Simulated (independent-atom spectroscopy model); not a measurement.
Calculated thin-foil intensities (RBEB ionisation, xraylib yields and rates) for an ideal detector. Only a fixed set of main lines is modelled (Kα, Kβ; from Sc Lℓ, Lη, Lα, Lβ1-4,6,15, Lγ1-3; from Gd Mα and Mβ, which are rough), and Siegbahn partners within 80 eV are merged at their weighted mean. Lines under 0.5 % are left out. Conditions: 80 keV beam, spectrum up to 20 keV.

**Question.** Every element of the compound shows at least one peak. Which elements are present, and in what ratio?

```
energy (keV)  relative intensity
       0.277                 9.4
       0.615                 9.3
       0.628                 2.5
       0.705                87.4
       0.718                24.9
       0.792                 4.9
       0.957                0.77
       1.098                14.7
       1.125                 6.7
       1.193                0.82
       4.993                0.51
       5.633                12.5
       6.196                0.81
       6.206                 5.5
       6.317                 1.2
       6.400               100.0
       6.587                 2.1
       7.058                13.4
       7.183                0.94
       9.243                10.8
      10.263                 1.5
```

In this model the signal per atom, relative to the largest, is 0.424 for the peak at 0.277, 0.906 for the peak at 6.400, 1.00 for the peak at 1.098, 0.850 for the peak at 5.633.

**Answer.** Sm₂Ga₂Fe₁₅C₃. Assignments: 0.277 C Kα1,2, 0.615 Fe Lℓ, 0.628 Fe Lη, 0.705 Fe Lα1,2, 0.718 Fe Lβ1, 0.792 Fe Lβ3,4, 0.957 Ga Lℓ, 1.098 Ga Lα1,2, 1.125 Ga Lβ1, 1.193 Ga Lβ3,4, 4.993 Sm Lℓ, 5.633 Sm Lα1,2, 6.196 Sm Lβ4, 6.206 Sm Lβ1, 6.317 Sm Lβ3, 6.400 Fe Kα1,2, 6.587 Sm Lβ2,15, 7.058 Fe Kβ1,3, 7.183 Sm Lγ1, 9.243 Ga Kα1,2, 10.263 Ga Kβ1,3. Intensity over signal per atom gives C 9.4/0.424 ≈ 22, Fe 100.0/0.906 ≈ 110, Ga 14.7/1.00 ≈ 15, Sm 12.5/0.850 ≈ 15, in the ratio 3 : 15 : 2 : 2.
